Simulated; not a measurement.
Input file for the program:

Input:
```yaml
crystal:
  lattice:
    - [3.5599998106, 0.0, 0.0]
    - [-1.7799999053, 3.0830502734, 0.0]
    - [0.0, 0.0, 5.82]
  atoms:
    - { symbol: Hf, position: [0.3333333333, 0.6666666667, 0.0] }
    - { symbol: Hf, position: [0.6666666667, 0.3333333333, 0.5] }
    - { symbol: C, position: [0.3333333333, 0.6666666667, 0.375] }
    - { symbol: C, position: [0.6666666667, 0.3333333333, 0.875] }
kpoints:
  mp_grid: { grid: [8, 8, 4] }
basis: { xc_grid: 2 }
hamiltonian:
  xc: pbe
  pseudopotentials: { kind: paw }
scf:
  occupations: { method: gaussian, width: 0.05 }
relax:
  f_tol: 0.02
  max_steps: 150
  cell: {}
output: { eigenvalues: true }
```

Output (shortened):

```
Pseudopotential: Hf, paw, valence charge 26
Pseudopotential: C, paw, valence charge 4
Functional definition: PBE
Crystal: 4 atoms, lattice volume = 63.878 Å³
Basis set: ecut = 420 eV, 1237 PW (Γ), exchange–correlation on 48×48×80 points (8 copies of the dense FFT grid, shifted against one another)
Bands: 36, of which v1, the nominal top of the filled ones, is band 30 counted from 1 (29 counted from 0)
Symmetry: 12 space group operations
Space group: P63mc (ITA 186), of the structure as read, at distance tolerance 4.0e-5 Å
k-points: 30 of 256 (time reversal used)
SCF 1 converged in 7 iterations: F = -31946.205805 eV  dr2 = 2.05e-8
relax step   1: F+E_penalty+E_count = -31946.20580468 eV  Δ(F+E_penalty+E_count) = +0.000e0 eV  max|allowed force component| = 4.018e-1 eV/Å  Δτ_max = 0.0000 Å  P = -0.899 GPa  Ω = 63.878 Å³  (7 SCF iters, dr2 threshold 1.00e-7 eV, accepted)
Crystal: 4 atoms, lattice volume = 63.336 Å³
Basis set: ecut = 420 eV, 1207 PW (Γ), exchange–correlation on 48×48×80 points (8 copies of the dense FFT grid, shifted against one another)
SCF 2 converged in 7 iterations: F = -31946.401764 eV  dr2 = 1.29e-7
relax step   2: F+E_penalty+E_count = -31946.40176370 eV  Δ(F+E_penalty+E_count) = -1.960e-1 eV  max|allowed force component| = 4.291e-1 eV/Å  Δτ_max = 0.0497 Å  P = -0.620 GPa  Ω = 63.336 Å³  energy of the carried Pulay correction = +7.495e-4 eV  (7 SCF …
Crystal: 4 atoms, lattice volume = 62.273 Å³
Basis set: ecut = 420 eV, 1241 PW (Γ), exchange–correlation on 48×48×80 points (8 copies of the dense FFT grid, shifted against one another)
SCF 3 converged in 7 iterations: F = -31946.633135 eV  dr2 = 2.51e-7
relax step   3: F+E_penalty+E_count = -31946.63313460 eV  Δ(F+E_penalty+E_count) = -2.314e-1 eV  max|allowed force component| = 5.441e-1 eV/Å  Δτ_max = 0.0679 Å  P = -0.727 GPa  Ω = 62.273 Å³  energy of the carried Pulay correction = +2.239e-3 eV  (7 SCF …
Crystal: 4 atoms, lattice volume = 60.690 Å³
Basis set: ecut = 420 eV, 1181 PW (Γ), exchange–correlation on 48×48×80 points (8 copies of the dense FFT grid, shifted against one another)
SCF 4 converged in 7 iterations: F = -31946.960833 eV  dr2 = 1.95e-7
relax step   4: F+E_penalty+E_count = -31946.96083297 eV  Δ(F+E_penalty+E_count) = -3.277e-1 eV  max|allowed force component| = 2.929e-1 eV/Å  Δτ_max = 0.0942 Å  P = -0.761 GPa  Ω = 60.690 Å³  energy of the carried Pulay correction = +4.504e-3 eV  (7 SCF …
Crystal: 4 atoms, lattice volume = 58.914 Å³
Basis set: ecut = 420 eV, 1143 PW (Γ), exchange–correlation on 48×48×80 points (8 copies of the dense FFT grid, shifted against one another)
the last iteration of the SCF fills more bands at one k-point than at another …
SCF 5 converged in 8 iterations: F = -31947.112152 eV  dr2 = 3.46e-8
relax step   5: F+E_penalty+E_count = -31947.11215190 eV  Δ(F+E_penalty+E_count) = -1.513e-1 eV  max|allowed force component| = 8.397e-1 eV/Å  Δτ_max = 0.0402 Å  P = +3.598 GPa  Ω = 58.914 Å³  energy of the carried Pulay correction = +7.115e-3 eV  (8 SCF …
Crystal: 4 atoms, lattice volume = 59.389 Å³
Basis set: ecut = 420 eV, 1167 PW (Γ), exchange–correlation on 48×48×80 points (8 copies of the dense FFT grid, shifted against one another)
SCF 6 converged in 7 iterations: F = -31946.887777 eV  dr2 = 2.42e-7
relax step   6: F+E_penalty+E_count = -31946.88777708 eV  Δ(F+E_penalty+E_count) = +2.244e-1 eV  max|allowed force component| = 1.288e0 eV/Å  Δτ_max = 0.1926 Å  P = +4.954 GPa  Ω = 59.389 Å³  energy of the carried Pulay correction = +6.409e-3 eV  (7 SCF …
Crystal: 4 atoms, lattice volume = 59.363 Å³
the last iteration of the SCF fills more bands at one k-point than at another …
SCF 7 converged in 11 iterations: F = -31947.199573 eV  dr2 = 2.58e-11
relax step   7: F+E_penalty+E_count = -31947.19957287 eV  Δ(F+E_penalty+E_count) = -8.742e-2 eV  max|allowed force component| = 1.246e-1 eV/Å  Δτ_max = 0.0963 Å  P = +0.594 GPa  Ω = 59.363 Å³  energy of the carried Pulay correction = +6.447e-3 eV  (11 SCF iters, accepted)
Crystal: 4 atoms, lattice volume = 60.310 Å³
Basis set: ecut = 420 eV, 1155 PW (Γ), exchange–correlation on 48×48×80 points (8 copies of the dense FFT grid, shifted against one another)
SCF 8 converged in 6 iterations: F = -31947.186512 eV  dr2 = 8.56e-8
relax step   8: F+E_penalty+E_count = -31947.18651177 eV  Δ(F+E_penalty+E_count) = +1.306e-2 eV  max|allowed force component| = 1.608e-1 eV/Å  Δτ_max = 0.0455 Å  P = -2.043 GPa  Ω = 60.310 Å³  energy of the carried Pulay correction = +5.056e-3 eV  (6 SCF …
Crystal: 4 atoms, lattice volume = 59.372 Å³
the last iteration of the SCF fills more bands at one k-point than at another …
SCF 9 converged in 11 iterations: F = -31947.202385 eV  dr2 = 8.42e-12
relax step   9: F+E_penalty+E_count = -31947.20238517 eV  Δ(F+E_penalty+E_count) = -2.812e-3 eV  max|allowed force component| = 4.392e-2 eV/Å  Δτ_max = 0.0219 Å  P = +0.621 GPa  Ω = 59.372 Å³  energy of the carried Pulay correction = +6.434e-3 eV  (11 SCF iters, accepted)
Crystal: 4 atoms, lattice volume = 59.647 Å³
the last iteration of the SCF fills more bands at one k-point than at another …
SCF 10 converged in 6 iterations: F = -31947.202923 eV  dr2 = 5.16e-8
relax step  10: F+E_penalty+E_count = -31947.20292283 eV  Δ(F+E_penalty+E_count) = -5.377e-4 eV  max|allowed force component| = 4.698e-3 eV/Å  Δτ_max = 0.0060 Å  P = -0.236 GPa  Ω = 59.647 Å³  energy of the carried Pulay correction = +6.027e-3 eV  (6 SCF …
Crystal: 4 atoms, lattice volume = 59.567 Å³
the last iteration of the SCF fills more bands at one k-point than at another …
SCF 11 converged in 5 iterations: F = -31947.203106 eV  dr2 = 1.67e-8
relax step  11: F+E_penalty+E_count = -31947.20310561 eV  Δ(F+E_penalty+E_count) = -1.828e-4 eV  max|allowed force component| = 1.159e-3 eV/Å  Δτ_max = 0.0004 Å  P = +0.010 GPa  Ω = 59.567 Å³  energy of the carried Pulay correction = +6.146e-3 eV  (5 SCF …
Crystal: 4 atoms, lattice volume = 59.567 Å³
Basis set: ecut = 420 eV, 1143 PW (Γ), exchange–correlation on 54×54×64 points (8 copies of the dense FFT grid, shifted against one another)
the last iteration of the SCF fills more bands at one k-point than at another …
SCF 12 converged in 8 iterations: F = -31947.218994 eV  dr2 = 3.74e-12
relax step  12: F+E_penalty+E_count = -31947.21899428 eV  Δ(F+E_penalty+E_count) = -1.589e-2 eV  max|allowed force component| = 8.202e-4 eV/Å  Δτ_max = 0.0000 Å  P = +0.263 GPa  Ω = 59.567 Å³  stress off target by 4.49e-1 GPa  SCF on the basis re-selected at …
Crystal: 4 atoms, lattice volume = 59.657 Å³
Basis set: ecut = 420 eV, 1155 PW (Γ), exchange–correlation on 54×54×64 points (8 copies of the dense FFT grid, shifted against one another)
the last iteration of the SCF fills more bands at one k-point than at another …
SCF 13 converged in 5 iterations: F = -31947.219048 eV  dr2 = 3.37e-8
relax step  13: F+E_penalty+E_count = -31947.21904836 eV  Δ(F+E_penalty+E_count) = -5.408e-5 eV  max|allowed force component| = 2.303e-3 eV/Å  Δτ_max = 0.0005 Å  P = +0.029 GPa  Ω = 59.657 Å³  energy of the carried Pulay correction = -1.470e-4 eV  (5 SCF …
Crystal: 4 atoms, lattice volume = 59.666 Å³
the last iteration of the SCF fills more bands at one k-point than at another …
SCF 14 converged in 4 iterations: F = -31947.219043 eV  dr2 = 9.01e-9
relax step  14: F+E_penalty+E_count = -31947.21904323 eV  Δ(F+E_penalty+E_count) = +5.132e-6 eV  max|allowed force component| = 2.518e-4 eV/Å  Δτ_max = 0.0001 Å  P = -0.010 GPa  Ω = 59.666 Å³  energy of the carried Pulay correction = -1.576e-4 eV  (4 SCF …
Crystal: 4 atoms, lattice volume = 59.666 Å³
the last iteration of the SCF fills more bands at one k-point than at another …
SCF 15 converged in 6 iterations: F = -31947.219187 eV  dr2 = 6.18e-12
relax step  15: F+E_penalty+E_count = -31947.21918656 eV  Δ(F+E_penalty+E_count) = -1.433e-4 eV  max|allowed force component| = 1.648e-4 eV/Å  Δτ_max = 0.0000 Å  P = -0.006 GPa  Ω = 59.666 Å³  stress off target by 1.53e-2 GPa  SCF on the basis re-selected at …
SCF converged after 6 iterations
Free energy (F): -31947.219187 eV
Harris-Foulkes:  -31947.219187 eV  (|F-HF|=0.00e0)
Internal energy: -31947.218650 eV  (E = F + TS)
E sigma→0 (E₀):  -31947.218918 eV
Entropy (-TS):   -0.000537 eV (-0.134 meV/atom)
Fermi energy:    16.433302 eV
--- Per-component energies (eV) ---
  E_band       = 0.025520
  E_kinetic    = 1021.948831
  E_local      = -11384.723392  (includes V_loc(G=0)·N_el)
  E_nonlocal   = -2433.434954
  E_hartree    = 5308.377707
  E_xc         = -696.688269
  E_vxc        = -652.148994  (∫ρ·V_xc dr)
  E_paw        = -14053.720073  (= ΣΔE_a)
  E_vpaw       = 2831.628495  (= ΣTr[D̂ρ^β])
  E_aug_tail   = 0.000011  (compensation charges beyond the density's cutoff)
  E_ewald      = -9708.978511
  E_smearing   = -0.000537  (= −TS)
  E_closure    =  0.000000  (closes the sum)
  Σ components = -31947.219187   (vs F -31947.219187, Δ=0.00e0)
--- Forces (eV/Å), atoms counted from 1 ---
  atom   1  Hf     0.00000000     0.00000000     0.00016492
  atom   2  Hf     0.00000000     0.00000000     0.00016492
  atom   3  C      0.00000000     0.00000000    -0.00016466
  atom   4  C      0.00000000     0.00000000    -0.00016466
  max |Σ_I F_I| component: 5.23e-7 eV/Å
--- Stress (GPa, compression-positive) ---
       -0.001753       0.000000       0.000000
        0.000000      -0.001753       0.000000
        0.000000       0.000000      -0.015290
  P = ⅓ Tr σ = -0.0063 GPa (-0.063 kbar)
--- Band table (eV; the first three rows and the last of 30) ---
  k-point 0: bands = ["-44.8062", "-44.7520", "-13.7638", "-13.6081", "-13.6081", "-13.4081", "-13.4081", "-13.1883", "4.6336", "5.1013", "5.2602", "5.2612", "5.2689", "5.2689", "5.2692", "5.2692", "5.2695", "5.2938", "5.2938", "5.2953", "5.2953", "5.3205", …
  k-point 1: bands = ["-44.7983", "-44.7600", "-13.6882", "-13.5788", "-13.5788", "-13.4374", "-13.4374", "-13.2822", "4.8771", "5.0901", "5.2609", "5.2609", "5.2615", "5.2617", "5.2617", "5.2681", "5.2741", "5.3042", "5.3042", "5.3061", "5.3061", "5.3124", …
  k-point 2: bands = ["-44.7792", "-44.7792", "-13.5081", "-13.5081", "-13.5081", "-13.5081", "-13.4943", "-13.4943", "5.0512", "5.0512", "5.2564", "5.2564", "5.2564", "5.2564", "5.2648", "5.2648", "5.2955", "5.2955", "5.3130", "5.3130", "5.3130", "5.3130", …
  k-point 29: bands = ["-44.7759", "-44.7759", "-13.8115", "-13.8115", "-13.5779", "-13.5779", "-13.2686", "-13.2686", "5.2092", "5.2092", "5.2336", "5.2336", "5.2457", "5.2457", "5.2676", "5.2676", "5.2723", "5.2723", "5.2982", "5.2982", "5.3197", "5.3197", …
--- Relaxed structure (13 steps of the walk, 11 accepted, 2 SCFs on fresh bases) ---
  F+E_penalty+E_count = -31947.21918656 eV   max|allowed force component| = 1.648e-4 eV/Å   (the final SCF, on the basis selected at the relaxed cell)
  cell:  # Å, volume = 59.6663 Å³
    - [3.8509136193773874, 0.0, 0.0]
    - [-1.9254568096886937, 3.3349890221602965, 0.0]
    - [0.0, 0.0, 4.645908684612722]
  atoms:
    - { symbol: Hf, position: [0.3333333333333333, 0.6666666666666666, -0.05714385323341039] }
    - { symbol: Hf, position: [0.6666666666666666, 0.3333333333333333, 0.4428561467665897] }
    - { symbol: C, position: [0.3333333333333333, 0.6666666666666666, 0.43214385323341037] }
    - { symbol: C, position: [0.6666666666666666, 0.3333333333333333, 0.9321438532334103] }
```

Cost: about 2.6 core-minutes (a rough figure) on shared cores.

Space group P6_3mc. The start of the workflow was typed in or built on a structure type; the Crystallography Open Database copy checked does not list it. It is not the phase usual at ambient conditions (space group No. 225). The cell was relaxed with PBE under the symmetry of its start; its stability against distortions is not shown here. The run is not spin-polarised. Spin–orbit coupling is left out wherever it is not named.

Potentials: the later of the program's two PAW sets.

The program is a plane-wave DFT code.
